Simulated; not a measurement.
**What DFT gives for InPt₃**

```xyz
4
Lattice="4.0398 0.0000 0.0000 0.0000 4.0398 0.0000 0.0000 0.0000 4.0398" Properties=species:S:1:pos:R:3 pbc="T T T"
Pt    2.0199    2.0199    0.0000
Pt    0.0000    2.0199    2.0199
Pt    2.0199    0.0000    2.0199
In    0.0000    0.0000    0.0000
```

Method: PBE, no spin polarisation; PAW, plane waves to 420 eV, 8×8×8 Γ-centred mesh, fermi-dirac occupations (width 0.1 eV), atoms fixed.

Electronic structure: It is a metal, with about 3.2 states/eV a cell as the mean within 0.25 eV of the Fermi level, mostly Pt d (84 %).
Stress: The pressure is 1.6 GPa (compression positive), so with the atoms held at these fractions the cell would first expand.
Contacts: Pt–Pt at 2.86 Å: least valence density 0.34 e/Å³ and ELF 0.30 there. Pt–In at 2.86 Å: least valence density 0.27 e/Å³ and ELF 0.23 there. These are pseudo-fields; inside the PAW spheres they differ from the all-electron ones.
Forces: The forces vanish by the symmetry of the sites.
Formation energy: -0.35 eV an atom against the elements' usual phases (free molecules for gases, crystals otherwise, with no correction for O₂ or N₂), so it is bound against them; other compounds may still compete. Relaxing would lower it.

Origin: a database entry at a rescaled volume.

Timing: the run behind this (4 atoms in its input) took 26 s of wall time on one thread (processor not recorded). The program was a development build.
